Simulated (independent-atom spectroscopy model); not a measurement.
Simulated without chemical shifts from Dirac-Slater cross sections, dipole angular factors and TPP-2M paths; analyser transmission is flat. The TPP-2M gap parameter is set to 0, which shortens the paths if the solid is an insulator. Listed are full shells bound by more than 14 eV, with kinetic energy above 150 eV and area above 1 % of the strongest (a doublet is listed only if both partners pass the cuts on binding and kinetic energy, and then whole if its stronger partner passes 1 %); Auger lines and the 2s levels of N, O and F are left out, and shallow levels are bands in real solids. Conditions: photon energy 1486.7 eV, 90° between source and analyser; density 11.559 g/cm³.

Q: Which composition gives this spectrum?

| binding energy (eV) | relative intensity |
| --- | --- |
| 34.6 | 10.4 |
| 40.5 | 66.1 |
| 42.9 | 52.1 |
| 45.6 | 4.7 |
| 83.0 | 5.0 |
| 111.5 | 4.8 |
| 260.5 | 100.0 |
| 273.9 | 67.6 |
| 446.8 | 49.2 |
| 518.7 | 18.6 |
| 625.4 | 16.1 |

In this model the signal per atom, relative to the largest, is 1.00 for the peak at 260.5, 0.0239 for the peak at 111.5.

A. Be₃Re₂
B. Be₃Re
C. Be₂Re₃
D. Be₂Re

A: D. Assignments: 34.6 Re 5p3/2, 40.5 Re 4f7/2, 42.9 Re 4f5/2, 45.6 Re 5p1/2, 83.0 Re 5s, 111.5 Be 1s, 260.5 Re 4d5/2, 273.9 Re 4d3/2, 446.8 Re 4p3/2, 518.7 Re 4p1/2, 625.4 Re 4s. Intensity over signal per atom gives Re 100.0/1.00 ≈ 100, Be 4.8/0.0239 ≈ 200, in the ratio 1 : 2.
